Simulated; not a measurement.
CrCuO2 (delafossite type, space group R-3m): scan of one atom of the cell

Starting cell, CrCuO2 (delafossite type, space group R-3m):

```xyz
4
Lattice="1.4819 0.8556 5.6401 -1.4819 0.8556 5.6401 0.0000 -1.7111 5.6401" Properties=species:S:1:pos:R:3 pbc="T T T"
Cu     0.0000     0.0000     0.0000
Cr     0.0000     0.0000     8.4602
O      0.0000     0.0000     1.8295
O      0.0000     0.0000    15.0910
```

Scan: atom 3 (O, nearest neighbour Cu at 1.829 Å; its periodic images, the nearest 2.96 Å away, move with it) is displaced along Cartesian [110], direction (0.707, 0.707, 0.000) in Cartesian axes, by s. The other atoms stay.

These are PBEsol (plane waves to 420 eV, PAW, scalar-relativistic) values and carry that method's errors. k mesh 10×10×10 (Γ-centred), Fermi-Dirac smearing 0.05 eV. E stands for the smeared free energy. Compression counts positive. As the smearing reaches across the gap at some points, energies and forces of such displacements shift with the k mesh and the smearing. F∥ is the force on the atom along that direction. CrCuO2 is run spin-polarised and with no Hubbard U. CrCuO2 was relaxed with its symmetry unable to fall. Relaxed CrCuO2 ends ferromagnetic. The magnetic order is the one the run started from; other orders were not tried. ΔE is measured from the undisplaced structure.

```csv
s (Å),ΔE (meV/cell),moment (μB/cell),P (GPa),F∥ (eV/Å)
-0.550,2283,2.97,20.7,9.519
-0.440,1369,3.00,12.6,7.078
-0.330,719,3.00,6.6,4.804
-0.220,299,3.00,2.7,2.891
-0.110,70,3.00,0.6,1.313
0.000,0,3.00,0.0,0.000
0.110,63,3.00,0.5,-1.112
0.220,238,3.00,2.0,-2.055
0.330,508,3.00,4.2,-2.818
0.440,850,3.00,6.9,-3.344
0.550,1234,3.00,9.8,-3.597
```

Derived quantities:

```
Item                                                                                                                                                  Result
--------------------------------------------------------  --------------------------------------------------------------------------------------------------
Energy at s = 0.550 Å                                                                                                                          1234 meV/cell
Force along the line at s = -0.550 Å                                                                                                               9.52 eV/Å
Symmetry of the curve                                                                                    not even: the negative side lies higher at ±0.550 Å
Shape of the curve                                                                            a single well with its minimum at or next to zero displacement
Force constant k = d²E/ds² at s = 0 (finite differences)                                                                                          11.0 eV/Å²
Harmonic estimate at the end of the scan                  ½ks² = 1656 meV/cell against the computed 1234 meV/cell, so the well is softer than harmonic at s = 0.550 Å; at s = -0.550 Å it is stiffer (2283 meV/cell)
```

(For displaced atoms, the force is minus the slope of the energy, and its curvature is a force constant, which sets phonon frequencies.)
